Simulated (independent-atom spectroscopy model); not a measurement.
Angle-resolved photoemission from 0.49 nm In on Si

Calculated: angle-resolved photoelectron peak ratio of a uniform film on a substrate, with effective attenuation lengths from TPP-2M inelastic mean free paths (nominal band gaps) corrected for elastic scattering by the single-scattering albedo, Dirac-Hartree-Slater cross sections, magic-angle geometry in the dipole approximation. Angles are from the surface normal. Film In (6.78 g/cm³) on Si (2.33 g/cm³), photon energy 1486.7 eV, peaks In 3d5/2 (film) and Si 2s (substrate).

Attenuation lengths: 2.02 nm for the film peak in the film, 2.50 nm for the substrate peak in the film and 2.75 nm in the substrate.

The ratio is R = R∞·[1 − exp(−d/(L_f cos θ))]/exp(−d/(L_s cos θ)), with L_f and L_s the first two lengths and R∞ = 7.177 the ratio of the bulk signals, which holds the third.

| emission angle (°) | film/substrate ratio |
| --- | --- |
| 0 | 1.88 |
| 10 | 1.91 |
| 20 | 2.01 |
| 30 | 2.19 |
| 40 | 2.51 |
| 45 | 2.74 |
| 50 | 3.05 |
| 55 | 3.48 |
